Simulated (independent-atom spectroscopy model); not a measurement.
**Sm₃WCl₃O₆: X-ray fluorescence**

Material: Sm₃WCl₃O₆, density 6.959 g/cm³ (from a DFT-relaxed cell). Calculated with the Sherman equation for a thick sample under monochromatic light: primary fluorescence only, ideal detector. Only a fixed set of main lines is modelled (Kα, Kβ; from Sc Lℓ, Lη, Lα, Lβ1-4,6,15, Lγ1-3; from Gd Mα and Mβ, which are rough), and Siegbahn partners within 80 eV are merged at their weighted mean. Lines under 1 keV or 0.3 % are left out.

Conditions: 30 keV photons, incidence 30°, take-off 60° from the surface.

```
energy (keV)  assignment  relative intensity  depth (μm)
       1.773     W Mα1,2                 1.8        0.47
       1.834        W Mβ                0.64        0.47
       2.622    Cl Kα1,2                 1.0        0.82
       4.993       Sm Lℓ                 2.3         3.3
       5.589       Sm Lη                 1.2         4.3
       5.633    Sm Lα1,2                75.0         4.4
       6.196      Sm Lβ4                15.3         5.4
       6.206      Sm Lβ1                59.3         5.5
       6.317      Sm Lβ3                23.3         5.7
       6.370      Sm Lβ6                0.94         5.8
       6.587   Sm Lβ2,15                18.0         6.3
       7.183      Sm Lγ1                 8.1         4.3
       7.387        W Lℓ                 3.9         3.7
       7.482    Sm Lγ2,3                 6.3         3.8
       8.391     W Lα1,2               100.0         4.5
       8.724        W Lη                 2.0         4.9
       9.525       W Lβ4                17.3         6.0
       9.612       W Lβ6                 1.5         6.1
       9.672       W Lβ1                96.6         6.2
       9.819       W Lβ3                23.3         6.4
       9.960    W Lβ2,15                26.3         6.6
      11.285       W Lγ1                21.8         7.5
      11.646     W Lγ2,3                12.3         7.4
```

The depth is the 1/e sampling depth of each line in this geometry.

No peak is listed for O: its lines are not excited, lie outside the range or fall under the cut.
